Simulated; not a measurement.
Given:

Relaxed KNbO$_{3}$ (cubic perovskite):

```
KNbO3
1.0
    3.99619     0.00000     0.00000
    0.00000     3.99619     0.00000
    0.00000     0.00000     3.99619
K Nb O
1 1 3
Direct
  0.00000   0.00000   0.00000
  0.50000   0.50000   0.50000
  0.00000   0.50000   0.50000
  0.50000   0.50000   0.00000
  0.50000   0.00000   0.50000
```

In this cell atom 5 (O, nearest neighbour Nb at 1.998 Å; its periodic images, 4.0 Å or more away, move with it) is moved by s along Cartesian x, unit vector (1.000, 0.000, 0.000); all other atoms and the cell stay fixed.

The numbers are results of r2SCAN (plane waves to 500 eV, PAW, scalar-relativistic), not measurements. k mesh 7×7×7 (Γ-centred), Fermi-Dirac smearing 0.05 eV. The energy includes the smearing's −TS. KNbO3 is run without spin polarisation. KNbO3 was relaxed with its symmetry unable to fall. This is a high-temperature form of KNbO3. ΔE is measured from the undisplaced structure.

The scan covers s from -0.600 to 0.600 Å in 11 points.

Problem. Is the energy the same for equal positive and negative displacements?

Solution. Even: the same for both signs. With its periodic images moving along, the atom's site symmetry in this cell is 4/mmm.

Problem. What force acts on the atom along the line at s = -0.600 Å?

Solution. 3.72 eV/Å.

Problem. What is the energy change at s = 0.600 Å?

Solution. 1025 meV/cell.

Problem. What is the force constant k = d²E/ds² of this move at s = 0?

Solution. 4.74 eV/Å².

(For displaced atoms, the force is minus the slope of the energy, and its curvature is a force constant, which sets phonon frequencies.)
